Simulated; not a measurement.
Here is the system:

SiO₂:
Space group I4/mmm (No. 139); a = b = 8.939 Å, c = 5.232 Å, α = β = γ = 90.00°

| atom | site | symmetry | x | y | z |
|---|---|---|---|---|---|
| Si | 8h | m.2m | 0.1770 | 0.1770 | 0.0000 |
| O | 8f | ..2/m | 0.2500 | 0.2500 | 0.2500 |
| O | 8i | m2m. | 0.0000 | 0.2088 | 0.0000 |
(The calculation used a cell of 12 atoms; values per cell refer to that cell.)

This is the r²SCAN-relaxed structure.

**Question.** All from plane-wave PAW r²SCAN, unless another level is named. Give the Born charges (a third of the trace).

**Answer.** Si +3.42, O -1.73 to -1.69 e.

**Question.** Give the electronic dielectric constant ε∞ (DFPT).

**Answer.** 1.97 (xx = yy), 1.97 (zz).

The first step of the workflow began from a Materials Project structure, measured or hypothetical; the Crystallography Open Database copy checked does not list it. It is not the phase usual at ambient conditions (space group No. 92, 152, 154). The cell was relaxed with r²SCAN under the symmetry of its start. At this level the phase is dynamically unstable (imaginary phonons).

Potentials: the later of the program's two PAW sets.
